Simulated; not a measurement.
Question: CuF$_{2}$ in space group P2_1/c (No. 14; Cu on 2b, F on 4e) is relaxed with r²SCAN in a plane-wave PAW code. What lattice parameters of the conventional cell result?

Answer: a = 3.346 Å, b = 4.524 Å, c = 5.303 Å, β = 120.8°.

These are the values of the symmetrised cell.

Question: Give the free coordinates with the occupied sites.

Answer: In one choice of origin and axes:

| atom | site | symmetry | x | y | z |
|---|---|---|---|---|---|
| Cu | 2b | -1 | 0.5000 | 0.5000 | 0.5000 |
| F | 4e | 1 | 0.2528 | 0.8009 | 0.2093 |

Question: Is it a metal or does it have a gap at this level?

Answer: A gap of 1.27 eV, indirect.

The workflow started from a Materials Project entry (that database holds measured and hypothetical structures alike); the Crystallography Open Database files this formula in space group No. 14, but the cells were not matched. Its standing as an ambient phase is unchecked. The r²SCAN relaxation kept the symmetry of its start, as lowered by the spin order; its stability against distortions is not shown here. Spin order of the final state: antiferromagnetic, chosen from 2 collinear starts compared on coarse meshes (ties went to the first, and starts can fall back to one state), not a proven ground state. Other orbital occupations within this spin state were not tried. No Hubbard U is applied.

Potentials: the later of the program's two PAW sets.
